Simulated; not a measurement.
Data sheet: ZrRh (DFT)

ZrRh:
```xyz
2
Lattice="3.2794 0.0000 0.0000 0.0000 3.2794 0.0000 0.0000 0.0000 3.2794" Properties=species:S:1:pos:R:3 pbc="T T T"
Rh     0.0000     0.0000     0.0000
Zr     1.6397     1.6397     1.6397
```

Space group Pm-3m (No. 221), CsCl type; conventional cell a = 3.279 Å, b = 3.279 Å, c = 3.279 Å, α = 90.00°, β = 90.00°, γ = 90.00°.

Method: r²SCAN (plane waves, PAW). Structure relaxed to zero pressure with the same functional. Other levels are named where they apply.

**Cell and energy**

| Quantity | Value |
|---|---|
| Volume per atom | 17.63 Å³ |
| Density | 9.14 g/cm³ |
| Formation energy from the elements (no fitted shifts) | -0.80 eV/atom |

**Electronic structure**

| Quantity | Value |
|---|---|
| Electronic character | metallic (no gap) |
| Density of states at the Fermi level | 0.94 states/eV per atom (mean over ±0.08 eV) |
| Gap with spin–orbit coupling | none (metallic) |

**Mechanics**

| Quantity | Result |
|---|---|
| Bulk modulus (Birch–Murnaghan fit) | 1750 kbar |
| Pressure derivative B′ | 4.3 |
| Elastic constants (relaxed ions, GPa) | C11 = 189, C12 = 168, C44 = 41.4 |
| Mechanical stability | stable (all eigenvalues of C positive) |
| Hill bulk and shear moduli | 175 and 24.1 GPa |
| Young's modulus | 69.0 GPa |
| Poisson's ratio | 0.43 |
| Debye temperature from the elastic constants | 211 K |

**Phonons**

| Quantity | Result |
|---|---|
| Highest zone-centre frequency | 158 cm⁻¹ |
| Zone-centre stability | no imaginary mode at Γ |

**Charges**

| Item | Value |
|---|---|
| Bader charges | Rh -1.57, Zr +1.57 e |

The workflow started from an entry of the Crystallography Open Database (COD), which files this formula under 2 space groups. Whether it is the stable phase at ambient conditions was not checked. The cell was relaxed with r²SCAN under the symmetry of its start. No spin polarisation was allowed. As this level gives no gap, shear constants depend on the k-mesh and smearing (Fermi–Dirac, 0.1 eV here). As this level gives no gap, phonon frequencies hold no LO–TO term and depend on the k-mesh and smearing (Fermi–Dirac, 0.1 eV here). On the denser mesh and wider smearing of the elastic run this cell carries a stress of 0.3 GPa. The references are the lowest solids computed at this level, not always the standard phases. Scalar-relativistic: spin–orbit coupling is off unless named, which matters more the heavier the elements.

Potentials: the later of the program's two PAW sets.
